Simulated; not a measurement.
SiO₂:
```yaml
crystal:
  lattice:
    - [3.75579, 0.00000, 0.00000]
    - [0.00000, 3.75579, 0.00000]
    - [0.00000, 0.00000, 3.75579]
  atoms:
    - { symbol: Si, position: [0.50000, 0.50000, 0.50000] }
    - { symbol: Si, position: [0.00000, 0.00000, 0.00000] }
    - { symbol: O, position: [0.25000, 0.25000, 0.25000] }
    - { symbol: O, position: [0.25000, 0.75000, 0.75000] }
    - { symbol: O, position: [0.75000, 0.75000, 0.25000] }
    - { symbol: O, position: [0.75000, 0.25000, 0.75000] }
```

x, y and z are the axes in which the lattice vectors are written.

**Question.** Give the high-frequency dielectric tensor and the Born effective charge tensors of the independent atoms from DFPT, LDA (plane waves, PAW).

**Answer.** 
ε∞:
```
3.33  0.00  0.00
0.00  3.33  0.00
0.00  0.00  3.33
```
Z* of atom 1 (Si), rows: field, columns: displacement, in e:
```
3.87  0.00  0.00
0.00  3.87  0.00
0.00  0.00  3.87
```
Z* of atom 3 (O), rows: field, columns: displacement, in e:
```
-1.93  -0.63  -0.63
-0.63  -1.93  -0.63
-0.63  -0.63  -1.93
```

Space group Pn-3m. The first step of the workflow began from a Materials Project structure, measured or hypothetical; the Crystallography Open Database copy checked does not list it. It is not the phase usual at ambient conditions (space group No. 92, 152, 154). Symmetry was held in the LDA relaxation; phonons on a q-mesh show no instability.

Potentials: the earlier of the program's two PAW sets. The files were generated under PBE; for other functionals the program regenerates the frozen cores, and for LDA and PBEsol the local potential too.
